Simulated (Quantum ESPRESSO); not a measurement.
Field gradients of TiH8(NF3)2 from the PAW reconstruction of the field gradient on a scalar-relativistic PBE ground state (a modified build of Quantum ESPRESSO, JTH datasets). The input of pw.x:

```
&CONTROL
  calculation = 'scf'
  prefix = 'x'
  pseudo_dir = './pseudo'
  outdir = './out'
  tprnfor = .true.
/
&SYSTEM
  ibrav = 0
  nat = 17
  ntyp = 4
  ecutwfc = 60
  ecutrho = 240
  occupations = 'fixed'
  nbnd = 40
/
&ELECTRONS
  conv_thr = 1e-11
/
ATOMIC_SPECIES
Ti 47.867 Ti.GGA_PBE-JTH.UPF
H 1.008 H.GGA_PBE-JTH.UPF
N 14.007 N.GGA_PBE-JTH.UPF
F 18.998 F.GGA_PBE-JTH.UPF
CELL_PARAMETERS angstrom
    4.965825000000    -2.869935000000     0.000000000000
    4.965825000000     2.869935000000     0.000000000000
   -0.036442000000     0.000000000000     4.759390000000
ATOMIC_POSITIONS crystal
Ti     0.000000000000     0.000000000000     0.000000000000
H      0.665460000000     0.665460000000     0.027710000000
H      0.334540000000     0.334540000000     0.972290000000
H      0.428880000000     0.137060000000     0.691410000000
H      0.571120000000     0.862940000000     0.308590000000
H      0.862940000000     0.571120000000     0.308590000000
H      0.137060000000     0.428880000000     0.691410000000
H      0.429210000000     0.429210000000     0.687400000000
H      0.570790000000     0.570790000000     0.312600000000
N      0.667540000000     0.667540000000     0.242990000000
N      0.332460000000     0.332460000000     0.757010000000
F      0.311850000000     0.843310000000     0.776400000000
F      0.688150000000     0.156690000000     0.223600000000
F      0.156690000000     0.688150000000     0.223600000000
F      0.843310000000     0.311850000000     0.776400000000
F      0.843180000000     0.843180000000     0.775470000000
F      0.156820000000     0.156820000000     0.224530000000
K_POINTS automatic
5 5 5 0 0 0
```
The cell comes from the Materials Project (a computed structure). It is TiH8(NF3)2 in C2/m; whether this form has been observed was not checked. Stability against distortions was not tested. Forces on the atoms reach 0.23 eV/Å at this level. The run has no spin polarisation.

Vzz is the sum of three terms, each taken along its main axis: the smooth valence density, the ions (nucleus and frozen core) with the augmentation charges of all other spheres, and the all-electron minus smooth density in the atom's own sphere. The split hangs on the datasets.  Cores are frozen. Against all-electron runs on small test molecules, this scheme's |Vzz| missed by −3 to +1 % on H, under 1 % on N, −6 to +4 % (−29 % in KF) on F. Ti had no test against all-electron runs.

```
site                       smooth valence density  ions and other spheres  own sphere  Vzz (a.u.)
-------------------------  ----------------------  ----------------------  ----------  ----------
Ti (atom 1)                                 0.054                  -0.052  (withheld)  (withheld)
H1 (atoms 2, 3)                            -0.930                   1.250  (withheld)  (withheld)
H2 (atoms 4, 5, 6, 7)                      -0.987                   1.330  (withheld)  (withheld)
H3 (atoms 8, 9)                            -0.985                   1.330  (withheld)  (withheld)
N (atoms 10, 11)                            0.059                  -0.077  (withheld)  (withheld)
F1 (atoms 12, 13, 14, 15)                  -0.194                   0.288  (withheld)  (withheld)
F2 (atoms 16, 17)                          -0.197                   0.290  (withheld)  (withheld)
```

Task: Complete the blanks.

Result: 
- Ti (atom 1), own sphere: 0.078
- Ti (atom 1), Vzz (a.u.): 0.080
- H1 (atoms 2, 3), own sphere: -0.004
- H1 (atoms 2, 3), Vzz (a.u.): 0.316
- H2 (atoms 4, 5, 6, 7), own sphere: -0.004
- H2 (atoms 4, 5, 6, 7), Vzz (a.u.): 0.340
- H3 (atoms 8, 9), own sphere: -0.004
- H3 (atoms 8, 9), Vzz (a.u.): 0.341
- N (atoms 10, 11), own sphere: -0.019
- N (atoms 10, 11), Vzz (a.u.): -0.038
- F1 (atoms 12, 13, 14, 15), own sphere: 0.378
- F1 (atoms 12, 13, 14, 15), Vzz (a.u.): 0.471
- F2 (atoms 16, 17), own sphere: 0.375
- F2 (atoms 16, 17), Vzz (a.u.): 0.468
